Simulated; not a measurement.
A short materials screen. When phonons scatter at every half wavelength, the thermal conductivity falls to a floor that sound speeds and atom density alone fix.

ZrO2 serves as the reference. High-temperature limit of the Cahill–Pohl model. A layer 20 nm thick carries 3 GW/m².

Levels of theory: v_l, v_t, Young's modulus: LDA, elastic tensor, Hill average; volume per atom: LDA, relaxed cell; gap: LDA.

Runs started from generated or typed cells of the structure named: ZrO2; monoclinic ZrO2; sapphire. Whether these are the forms stable at ambient conditions was not checked: RbSO2F (P2₁/m, mP10). No claim is made that these are known or stable phases: GaAlN2 (P3m1, hP4). Over 15 meV/atom above the lowest phase of their formula at hand: ZrO2 (27 meV/atom, r²SCAN). Known as high-temperature phases, here as static cells: ZrO2. Spin–orbit coupling is left out unless named; it moves the gap of ZrO2, GaAlN2 (P3m1, hP4), monoclinic ZrO2 by under 0.05 eV; no shift is given for RbSO2F (P2₁/m, mP10).

| crystal | v_l (km/s) | v_t (km/s) | V (Å³/atom) | Young's modulus (GPa) | E_g (eV) |
|---|---|---|---|---|---|
| ZrO2 (P4₂/nmc), reference | 7.23 | 3.79 | 10.78 | 238 | 3.98 |
| GaAlN2 (P3m1, hP4) | 8.65 | 4.92 | 10.64 | 297 | 3.09 |
| monoclinic ZrO2 | 7.20 | 4.00 | 11.35 | 245 | 3.60 |
| RbSO2F (P2₁/m, mP10) | 3.47 | 1.85 | 17.25 | 28.9 | 4.00 |
| sapphire (α-Al2O3) | 10.80 | 6.33 | 8.32 | 404 | 6.43 |

Model: κ_min = k_B n^(2/3)(v_l + 2v_t)/2.48 = 0.5567 (v_l + 2v_t)/V^(2/3); drop = flux × thickness/κ_min; relative value = κ_min/κ_min,ref.

Q: From the table, find κ_min, temperature drop and relative κ_min for RbSO2F (P2₁/m, mP10).

A: 
- κ_min = 0.5567 × (3.47 + 2 × 1.85)/17.25^(2/3) = 0.598 W/(m·K)
- temperature drop: 3 GW/m² × 20 nm/0.598 = 100 K
- relative κ_min: 0.598/1.690 = 0.35

Q: Rank all rows by relative κ_min, lowest first.

A: The same steps for every row:

```csv
crystal,κ_min (W/(m·K)),temperature drop (K),κ_min (relative)
"ZrO2 (P4₂/nmc), reference",1.690,36,1.00
"GaAlN2 (P3m1, hP4)",2.128,28,1.26
monoclinic ZrO2,1.675,36,0.99
"RbSO2F (P2₁/m, mP10)",0.598,100,0.35
sapphire (α-Al2O3),3.181,19,1.88
```

In order of relative κ_min, lowest first: RbSO2F (P2₁/m, mP10) (0.35 ± 0.016), monoclinic ZrO2 (0.99 ± 0.044) ≈ ZrO2 (1.00 ± 0.044), GaAlN2 (P3m1, hP4) (1.26 ± 0.056), sapphire (1.88 ± 0.084). The ± follows from allowances picked for this note (v_l 5 %, v_t 5 %, volume per atom 4 %), carried to first order and added in quadrature, each row's own inputs moving alone; ≈ joins neighbours closer than their two ± added in quadrature. On this figure 1 of 4 candidates do clearly better than the reference.

κ_min estimates the floor for disordered forms near or above the Debye temperature; it is no prediction for the crystal, which as a rule conducts more, and far more where bonds are stiff. Only crystals with gaps over 1.2 eV at this level were drawn, so that electrons carry little heat when undoped. Where several phases of a formula are at hand, those over 0.1 eV/atom above the lowest were not drawn (by r²SCAN where it compared them, else by the largest value; a layered or molecular lowest phase counts only with a dispersion term); other phases could lie lower still. Crystals of Pb, Bi, Tl or Hg, those whose gap spin–orbit coupling moves by over 0.3 eV, and those of Te, I or Sb with no such test at hand were not drawn. Rows are perfect crystals in the structures named, stable or not; films, defects and interfaces will differ. The rows are a sample and no shortlist: familiar crystals first, some related and some not, whatever their agreement with measurement; tables with many equal figures were not kept. Limits of the draw: no hydrogen; for moduli and speeds, an anisotropy index under 2.5, no layered crystals; no unfamiliar magnets, and cubic perovskites only if shown or known to be stable. As a rule kept out of such tables: 4f compounds, open-shell compounds run without a Hubbard term, cells found unstable in the tests at hand, cells close to a higher symmetry, and runs set to a pressure or over 12 % in volume from the crystal's fullest run.
